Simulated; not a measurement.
TiS2:
```
CELL_PARAMETERS angstrom
      3.36033     0.00000     0.00000
     -1.68016     2.91013     0.00000
      0.00000     0.00000    16.57080
ATOMIC_POSITIONS crystal
  Ti 0.00000 0.00000 0.50000
  Ti 0.00000 0.00000 0.83331
  Ti 0.00000 0.00000 0.16669
  S  0.33333 0.66667 0.58618
  S  0.33333 0.66667 0.91949
  S  0.33333 0.66667 0.25286
  S  0.66667 0.33333 0.74714
  S  0.66667 0.33333 0.08051
  S  0.66667 0.33333 0.41382
```

This is the PBE+D3(BJ)-relaxed structure.

### Question
All from PBE+D3(BJ) in a plane-wave PAW code, unless another level is named. Give the electronic character.

### Answer
metallic (no gap).

### Question
Give the formation energy from the elements (no fitted shifts).

### Answer
-1.34 eV/atom.

### Question
Give the density of states at the Fermi level.

### Answer
0.15 states/eV per atom (mean over ±0.08 eV).

Space group P-3m1 (CdI2 type). The PBE+D3(BJ) relaxation kept the symmetry of its start. No spin polarisation was allowed. The references are the lowest solids computed at this level, not always the standard phases.

Potentials: the later of the program's two PAW sets.
